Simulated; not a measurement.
ZrO$_{2}$, first-principles data

ZrO$_{2}$:
```yaml
crystal:
  lattice:
    - [5.25661, 0.00000, 0.00000]
    - [0.00000, 5.05004, 0.00000]
    - [0.00000, 0.00000, 5.07030]
  atoms:
    - { symbol: Zr, position: [0.96865, 0.73278, 0.75268] }
    - { symbol: Zr, position: [0.03135, 0.26722, 0.25268] }
    - { symbol: Zr, position: [0.46865, 0.26722, 0.75268] }
    - { symbol: Zr, position: [0.53135, 0.73278, 0.25268] }
    - { symbol: O, position: [0.63284, 0.92996, 0.89133] }
    - { symbol: O, position: [0.36716, 0.07004, 0.39133] }
    - { symbol: O, position: [0.13284, 0.07004, 0.89133] }
    - { symbol: O, position: [0.86716, 0.92996, 0.39133] }
    - { symbol: O, position: [0.76795, 0.46181, 0.99999] }
    - { symbol: O, position: [0.23205, 0.53819, 0.49999] }
    - { symbol: O, position: [0.26795, 0.53819, 0.99999] }
    - { symbol: O, position: [0.73205, 0.46181, 0.49999] }
```

Space group Pca2_1 (No. 29); conventional cell a = 5.2566 Å, b = 5.0500 Å, c = 5.0703 Å, α = 90.00°, β = 90.00°, γ = 90.00°.

Method: PBEsol (plane waves, PAW). The cell and atoms are relaxed at this level. Other levels are named where they apply.

Cell and energy:

```json
{
  "volume_per_atom": "11.22 Å³",
  "density": "6.08 g/cm³",
  "Formation energy from the elements (no fitted shifts)": "-3.46 eV/atom"
}
```

Electronic structure:

```json
{
  "band_gap": "3.86 eV (indirect)",
  "valence_band_maximum": "at Γ",
  "conduction_band_minimum": "off the standard path, at k = (0.255, 0.417, 0.375) in fractions of the reciprocal vectors",
  "smallest_direct_gap_on_the_standard_path": "3.97 eV",
  "electron_effective_mass": "1.2, 2.1, 3.3 mₑ (principal values)",
  "hole_effective_mass": "1.0 along x, 1.9 along z (mₑ)",
  "HSE06 gap on the PBEsol cell": "5.54 eV",
  "Gap with spin–orbit coupling": "3.84 eV"
}
```

Symmetry was held in the PBEsol relaxation. No spin polarisation was allowed. The references are the lowest solids computed at this level, not always the standard phases (solids in place of the gases). Scalar-relativistic: spin–orbit coupling is off unless named, which matters more the heavier the elements.

Potentials: the later of the program's two PAW sets.
